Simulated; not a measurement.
# Pressure against volume in HoSi2

It was reached by relaxing an invented guess, and it needn't be the stable form of this composition.

Level of theory: DFT PBE, scalar-relativistic, plane waves, PAW, and for the lanthanide a 4f-in-core norm-conserving potential. Cutoff 690 eV, Γ-centred 12×12×12 mesh (3-atom cell), Gaussian smearing of 0.10 eV, no spin polarisation.

```cif
data_structure
_symmetry_space_group_name_H-M 'R-3m:H'
_symmetry_Int_Tables_number 166
_cell_length_a 3.7623
_cell_length_b 3.7623
_cell_length_c 15.1439
_cell_angle_alpha 90.000
_cell_angle_beta 90.000
_cell_angle_gamma 120.000
_cell_volume 185.64
loop_
_atom_site_label
_atom_site_type_symbol
_atom_site_symmetry_multiplicity
_atom_site_Wyckoff_symbol
_atom_site_fract_x
_atom_site_fract_y
_atom_site_fract_z
_atom_site_occupancy
Ho1 Ho 3 a 0.00000 0.00000 0.00000 1
Si1 Si 6 c 0.33333 0.66667 0.86711 1
```

The cell was set to several volumes, with shape and atoms relaxed at each where symmetry leaves them free. Pressure is positive in compression, and energies count from the lowest row. No row has a gap on its mesh.

| row | V (Å³/atom) | P (GPa) | ΔE (meV/atom) |
| --- | --- | --- | --- |
| 1 | 18.152 | 14.91 | 103.6 |
| 2 | 18.770 | ? | ? |
| 3 | 19.389 | 6.35 | 23.3 |
| 4 | 20.008 | 2.94 | 5.5 |
| 5 | 20.627 | 0.03 | 0.0 |
| 6 | 21.246 | -2.49 | 4.9 |
| 7 | 21.864 | -4.64 | 18.8 |
| 8 | 22.689 | -7.03 | 49.1 |

Task: Find B = −V·ΔP/ΔV from rows 4 and 6 and from rows 1 and 3, and from the two its slope B′ and its value B0 at zero pressure.

Result: Rows 4 and 6 give −(20.008 + 21.246)/2 × (-2.49 − (2.94))/(21.246 − 20.008) = 90.5 GPa at a mean pressure of 0.22 GPa. Rows 1 and 3 give −(18.152 + 19.389)/2 × (6.35 − (14.91))/(19.389 − 18.152) = 129.9 GPa at a mean pressure of 10.63 GPa. So B′ = (129.9 − 90.5)/(10.63 − (0.22)) = 3.78 and B0 = 90.5 − 3.78 × (0.22) = 89.7 GPa. A third-order Birch–Murnaghan fit to all the energies gives B0 = 89.9 GPa and B′ = 4.1.

Task: Estimate the pressure and energy of row 2.

Result: From row 5, V0 = 20.627 × (1 + (0.03)/89.7) = 20.634 Å³/atom. Murnaghan's form P = (B0/B′)·[(V0/V)^B′ − 1] gives (89.7/3.78) × [(20.634/18.770)^3.78 − 1] = 10.21 GPa; the computed pressure is 10.31 GPa, so the estimate is off by -0.10 GPa. The work of compression from row 3, with the mean of the two pressures, gives ΔE = 23.3 + (10.21 + 6.35)/2 × (19.389 − 18.770)/160.2 × 1000 = 55.3 meV/atom (1 eV/Å³ = 160.2 GPa); the computed value is 55.2 meV/atom.

All volumes keep the k mesh of the relaxed cell. A later test with randomly moved atoms came back to the same energy, though modes that don't fit the test's cell weren't probed.

The lanthanide is trivalent by construction, without f bands, f moments or other valences.

Wall times with 3 atoms in the input, where recorded: PBE cell relaxation (2 runs), 32 to 42 s each; PBE fixed-volume relaxation (6 runs), 40 to 44 s each. They ran on one thread of Intel Xeon 6975P-C (Granite Rapids). Launch command: `dft run input.yaml --threads 1 --pin off --max-ram 2816MiB --backend cpu --events-out ev --progress --plain --runs-dir out`. This isn't a like-for-like benchmark. The hosts were shared, and the program was a development build.
